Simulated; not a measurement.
ZnSnP2 (chalcopyrite)

```
ZnSnP2
1.0
   -2.85117     2.85117     5.71777
    2.85117    -2.85117     5.71777
    2.85117     2.85117    -5.71777
Zn Sn P
2 2 4
Direct
  0.75000   0.25000   0.50000
  0.00000   0.00000   0.00000
  0.25000   0.75000   0.50000
  0.50000   0.50000   0.00000
  0.10277   0.12500   0.47777
  0.64723   0.62500   0.52223
  0.37500   0.89723   0.02223
  0.87500   0.35277   0.97777
```

The slice is a (001) plane (indices of the conventional cell) through the point (0.250, 0.750, 0.500) (fractional), spanned by u = [101] and v = [011] in vectors of this cell: u (5.70 Å) and v (5.70 Å, at 90° to u). It covers one period; positions are fractions (u, v).

Method: PBE (plane waves to 420 eV, PAW, scalar-relativistic). k mesh 8×8×8. Inside the PAW spheres the values are not all-electron values, and peaks at nuclei hang on which shells count as valence. Relaxed ZnSnP2 has the space group of a phase filed in the COD or a table of measured cells, and wasn't matched to it further. ZnSnP2 was relaxed with its symmetry unable to fall.

Three fields on this plane, each scaled to ten steps between its own extremes (0 low, 9 high; the total valence density on a logarithmic scale, the potential cut 8 eV below its top; x marks points blanked near nuclei; v = 0 in the bottom row):

Map A
```
|xxxxx3211000000000011223xxxx|
|xxxxx3321000000001112334xxxx|
|xxxx443221000000112334444xxx|
|xxx45543321100011234555554xx|
|2344555543221111245666655433|
|2234566665432222456787654332|
|1234567887653334568998653221|
|1123568999865444679998643211|
|0113467999876545689997532100|
|001235689987xxxxx78886421000|
|00112456787xxxxxxx7765321000|
|0001124566xxxxxxxxx653210000|
|0000112445xxxxxxxxx543210000|
|0000012344xxxxxxxxx443210000|
|0000012345xxxxxxxxx544211000|
|0000012356xxxxxxxxx665421100|
|00001235677xxxxxxx7876542110|
|000012468887xxxxx78998653210|
|0001235799986545678999764311|
|1112346899976444568999865321|
|1122356899865433356788765432|
|2233456787654222234566665432|
|2334556666542111122345555443|
|xxx45555543211000112334554xx|
|xxxx444433211000000122344xxx|
|xxxxx4332111000000001233xxxx|
|xxxxx3221100000000001123xxxx|
|xxxxx2211000000000001122xxxx|
```

Map B
```
|xxxxx9632111110000011258xxxx|
|xxxxx8532211111000000136xxxx|
|xxxx853222221110000000248xxx|
|xxx85322222221110000000258xx|
|9864211122222111000000013589|
|6532000112222111000000012356|
|3210000012222111000000112233|
|2100000011222111100111122222|
|1100000011111111111112222221|
|100000000111xxxxx11122222211|
|10000000011xxxxxxx1122222211|
|1000000011xxxxxxxxx122222111|
|0000111111xxxxxxxxx111111111|
|0011111111xxxxxxxxx111111110|
|0111111111xxxxxxxxx111111000|
|1111222221xxxxxxxxx110000000|
|11122222211xxxxxxx1100000000|
|111222222111xxxxx11100000000|
|1122222211111111111110000001|
|2222221111001111222110000001|
|3332211000000111222210000012|
|6653210000000111222211000235|
|9985310000000111222221112468|
|xxx85200000001112222222358xx|
|xxxx842000000011122222358xxx|
|xxxxx6310000001111122358xxxx|
|xxxxx8521100000111112369xxxx|
|xxxxx9632111100011112369xxxx|
```

Map C
```
|xxxxx9764321000001234679xxxx|
|xxxxx9765432100011235679xxxx|
|xxxx987654322111123456789xxx|
|xxx98776554332222344567789xx|
|9998777665543333344556677899|
|7777766666554444445566677777|
|6666666666665555556666666666|
|4455556666666666666666665554|
|3334455666778888777666655443|
|222344566778xxxxx87766554332|
|11123445678xxxxxxx8766543221|
|0011234567xxxxxxxxx865433210|
|0001234568xxxxxxxxx865432100|
|0001234568xxxxxxxxx865432100|
|0001234568xxxxxxxxx865432100|
|0012334568xxxxxxxxx765432110|
|11223456678xxxxxxx8765443211|
|223345566778xxxxx87766544322|
|3344556666777888877666554433|
|4455566666666666666666655554|
|6666666666655555566666666666|
|7777776665544444455666667777|
|9998776655443333345566777899|
|xxx98776544322223345567789xx|
|xxxx987654321111223456789xxx|
|xxxxx9765321100012345679xxxx|
|xxxxx9764321000001234679xxxx|
|xxxxx9764321000001234679xxxx|
```

Task: Assign the maps to these fields: density of the lowest conduction band (whole band as if filled, smooth part); density of the highest valence band (whole band, smooth part); valence electron density.

Result: A is the density of the highest valence band (whole band, smooth part); B is the density of the lowest conduction band (whole band as if filled, smooth part); C is the valence electron density.
